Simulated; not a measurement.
ZnCd$_{3}$S$_{4}$:
```
CELL_PARAMETERS angstrom
      5.70461     0.00000     0.00000
      0.00000     5.70461     0.00000
      0.00000     0.00000     5.70461
ATOMIC_POSITIONS crystal
  Zn 0.00000 0.00000 0.00000
  Cd 0.00000 0.50000 0.50000
  Cd 0.50000 0.00000 0.50000
  Cd 0.50000 0.50000 0.00000
  S  0.76317 0.76317 0.23683
  S  0.76317 0.23683 0.76317
  S  0.23683 0.23683 0.23683
  S  0.23683 0.76317 0.76317
```

x, y and z are the axes in which the lattice vectors are written.

Task: Give the high-frequency dielectric tensor and the Born effective charge tensors of the independent atoms from DFPT, PBEsol in a plane-wave PAW code.

Result: 
ε∞:
```
6.36  0.00  0.00
0.00  6.36  0.00
0.00  0.00  6.36
```
Z* of atom 1 (Zn), rows: field, columns: displacement, in e:
```
2.03  0.00  0.00
0.00  2.03  0.00
0.00  0.00  2.03
```
Z* of atom 2 (Cd), rows: field, columns: displacement, in e:
```
1.97  0.00  0.00
0.00  2.23  0.00
0.00  0.00  2.23
```
Z* of atom 5 (S), rows: field, columns: displacement, in e:
```
-2.12  -0.05   0.05
-0.05  -2.12   0.05
 0.05   0.05  -2.12
```

Space group P-43m. The first step of the workflow began from a Materials Project structure, measured or hypothetical; the Crystallography Open Database copy checked does not list it. With Zn and Cd taken as one species and the small shifts of S ignored, the cell has the higher symmetry F-43m, so it may be an ordered model of a mixed-site phase. Its standing as an ambient phase is unchecked. The PBEsol relaxation kept the symmetry of its start; of distortions, only those at the zone centre were tested. Scalar-relativistic: spin–orbit coupling is off unless named, which matters more the heavier the elements.

Potentials: the later of the program's two PAW sets.
